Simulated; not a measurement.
Bi2Te3:
```
CELL_PARAMETERS angstrom
      2.20035     1.27037    10.53274
     -2.20035     1.27037    10.53274
      0.00000    -2.54074    10.53274
ATOMIC_POSITIONS crystal
  Bi 0.39800 0.39800 0.39800
  Bi 0.60200 0.60200 0.60200
  Te 0.00000 0.00000 0.00000
  Te 0.21456 0.21456 0.21456
  Te 0.78544 0.78544 0.78544
```

Relaxed with r²SCAN+D4. Special points in fractions of this cell's reciprocal vectors: Γ (0.000, 0.000, 0.000); T (0.500, 0.500, 0.500); H2 (0.824, 0.176, 0.500); H0 (0.500, -0.176, 0.176); L (0.500, 0.000, 0.000); S0 (0.338, -0.338, 0.000); S2 (0.662, 0.000, 0.338); F (0.500, 0.000, 0.500).

Q: List the band energies nearest the valence-band maximum at these points for the unnamed program at the r²SCAN+D4 level (PAW).

A: In eV from the valence-band maximum; about four levels below and three above (degenerate sets whole), none deeper than 8.9 eV; points with the same levels are listed once.

```json
[
 {"k": "Γ", "below": "-1.55 -1.55 -0.80 -0.80 0.00", "above": "0.74 1.08 1.08"},
 {"k": "T", "below": "-1.31 -0.95 -0.95 -0.26", "above": "0.98 1.36 1.36"},
 {"k": "H2", "below": "-2.58 -1.65 -0.92 -0.68", "above": "1.67 1.99 2.75"},
 {"k": "L", "below": "-2.72 -1.97 -0.91 -0.56", "above": "1.04 1.65 2.92"},
 {"k": "S0", "below": "-2.86 -2.86 -1.55 -1.08 -0.64", "above": "1.62 2.40 2.41"},
 {"k": "F", "below": "-1.77 -1.64 -1.25 -1.02", "above": "1.45 1.70 2.28"}
]
```

Space group R-3m. The r²SCAN+D4 relaxation kept the symmetry of its start. Spin–orbit coupling is left out wherever it is not named.

Potentials: the later of the program's two PAW sets.
